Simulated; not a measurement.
Mn2Ge:
```xyz
6
Lattice="3.5914 0.0000 0.0000 0.0000 3.5914 0.0000 0.0000 0.0000 6.2669" Properties=species:S:1:pos:R:3 pbc="T T T"
Mn     0.0000     0.0000     0.0000
Mn     1.7957     1.7957     0.0000
Mn     1.7957     0.0000     2.0167
Mn     0.0000     1.7957     4.2502
Ge     1.7957     0.0000     4.5012
Ge     0.0000     1.7957     1.7656
```
The run is spin-polarised.

This is the PBE-relaxed structure.

Problem. All from the unnamed program at the PBE level (PAW), unless another level is named. Estimate the magnetic order.

Solution. ferrimagnetic.

Space group P4/nmm. A made-up cell: these elements were put on the sites of a structure type; neither database checked (COD, Materials Project) lists it. Its standing as an ambient phase is unchecked. The PBE relaxation kept the symmetry of its start, as lowered by the spin order; its stability against distortions is not shown here. Magnetic state: ferrimagnetic, chosen from 5 collinear starts compared on coarse meshes (ties went to the first, and starts can fall back to one state), not a proven ground state.

Potentials: the later of the program's two PAW sets.
